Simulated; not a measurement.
## Sb2Se3: ¹²³Sb NMR of the central transition

Cell: a COD entry (perhaps calculated rather than measured), its atoms then relaxed with PBE in this cell.

Space group Pnma (No. 62); a = 11.7940, b = 3.9860, c = 11.6480 Å.

| site | Wyckoff | site symmetry | x | y | z |
| --- | --- | --- | --- | --- | --- |
| Sb1 | 4c | .m. | 0.5255 | 0.2500 | 0.1722 |
| Sb5 | 4c | .m. | 0.6483 | 0.7500 | 0.4613 |
| Se9 | 4c | .m. | 0.6280 | 0.7500 | 0.0538 |
| Se13 | 4c | .m. | 0.7141 | 0.2500 | 0.3053 |
| Se17 | 4c | .m. | 0.4445 | 0.7500 | 0.3698 |

One atom of each set is listed.

Computed with an electronic-structure code: DFT, PBEsol, plane waves and PAW, scalar-relativistic, 420 eV cutoff, Γ-centred 3×7×3 k-points, Fermi–Dirac smearing 0.02 eV.

¹²³Sb has I = 7/2 and Q = -692.0 mb (Pyykkö 2018); at 14.1 T its Larmor frequency is ν₀ = 78.3 MHz (from the bare nuclear moment; shielding lowers the observed one by a per cent or two). Only the quadrupole interaction is simulated: positions count from each site's isotropic chemical shift, and shift anisotropy, dipolar and J coupling are left out.

The Sb sites: Sb1 (4 atoms; 3 Se at 2.71 Å; also 3 Se at 3.19 Å); Sb5 (4 atoms; 3 Se at 2.63–2.81 Å; also 4 Se at 3.01–3.48 Å).

Fitted components of the simulated spectrum:

```tsv
component	|C_Q| (MHz)	η
A	174	0.47
B	227	0.01
```

**Question.** Which site most likely gives which component?

**Answer.** By the calculation, A is Sb1, B is Sb5. At Sb1 V_zz stands upright on the plane through its three neighbours (within 11°). Like point charges on the first shell alone (each adding as 1/d³) would put Sb1 above Sb5: the covalent part of each bond and the atoms beyond the first shell count as well.

With ν_Q/ν₀ up to 0.21, terms beyond second order are no longer negligible.

Without spin–orbit coupling (the program notes it for Sb) the gradients can shift by some per cent, and by up to a factor of two, as the program warns.

The run behind this (20 atoms in its input) took 2.1 min of wall time on 2 threads of Intel Xeon at 2.5 GHz (Skylake/Cascade Lake). Command: `dft run input.yaml --threads 2 --pin off --max-ram 5120MiB --backend cpu --events-out ev --progress --plain --runs-dir out`. The host was shared with other jobs. The program was a development build.
